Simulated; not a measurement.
TlBr in space group P6_3/mmc (No. 194; Tl on 2c, Br on 2d) at seven volumes, HSE06 (plane waves, PAW), shape and atoms relaxed at each. One row is withheld.

| V (Å³/atom) | P (GPa) |
|---|---|
| 42.973 | ? |
| 44.390 | 0.91 |
| 45.806 | 0.42 |
| 47.223 | 0.00 |
| 48.640 | -0.35 |
| 50.056 | -0.64 |
| 51.473 | -0.88 |

Q: Fit the shown pressures and predict the withheld one.

A: Third-order Birch–Murnaghan: P = (3/2)B₀(x^(7/2) − x^(5/2))[1 + (3/4)(B′ − 4)(x − 1)] with x = (V₀/V)^(2/3). Least squares on the six rows gives V₀ = 47.224 Å³/atom, B₀ = 12.65 GPa, B′ = 4.93. At V = 42.973, x = 1.0649 and P = 1.51 GPa. The run itself gave 1.50 GPa.

The cell is a constructed one: a structure type filled with these elements; neither database checked (COD, Materials Project) lists it. COD files the formula under space group No. 221. Whether it is the stable phase at ambient conditions was not checked. The HSE06 relaxation kept the symmetry of its start; whether a distortion lowers the energy is not shown. Spin–orbit coupling is left out wherever it is not named.

Potentials: the later of the program's two PAW sets.
